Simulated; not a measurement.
Mg2Ge (anti-fluorite)

```yaml
crystal:
  lattice:
    - [0.00000, 3.21059, 3.21059]
    - [3.21059, 0.00000, 3.21059]
    - [3.21059, 3.21059, 0.00000]
  atoms:
    - { symbol: Ge, position: [0.00000, 0.00000, 0.00000] }
    - { symbol: Mg, position: [0.25000, 0.25000, 0.25000] }
    - { symbol: Mg, position: [0.75000, 0.75000, 0.75000] }
```

In this cell atom 2 (Mg, nearest neighbour Ge at 2.780 Å; its periodic images, 4.5 Å or more away, move with it) is moved by s along Cartesian [111], unit vector (0.577, 0.577, 0.577); all other atoms and the cell stay fixed.

Method: PBE (plane waves to 420 eV, PAW, scalar-relativistic). k mesh 7×7×7 (Γ-centred), Fermi-Dirac smearing 0.05 eV. As the smearing reaches across the gap at some points, energies and forces of such displacements shift with the k mesh and the smearing. F∥ is the force on the atom along that direction. Mg2Ge was relaxed with its symmetry unable to fall.

| s (Å) | F∥ (eV/Å) |
|---|---|
| -0.560 | 4.429 |
| -0.448 | 2.998 |
| -0.336 | 1.932 |
| -0.224 | 1.122 |
| -0.112 | 0.494 |
| 0.000 | 0.000 |
| 0.112 | -0.386 |
| 0.224 | -0.683 |
| 0.336 | -0.902 |
| 0.448 | -1.051 |
| 0.560 | -1.141 |

Problem. What is the force constant k = d²E/ds² of this move at s = 0?

Solution. 3.89 eV/Å². The forces along the line at the two nearest points give (0.494 − (-0.386)) / (2·0.112) = 3.93 eV/Å²; the next pair corrects for the finite step.

(For displaced atoms, the force is minus the slope of the energy, and its curvature is a force constant, which sets phonon frequencies.)
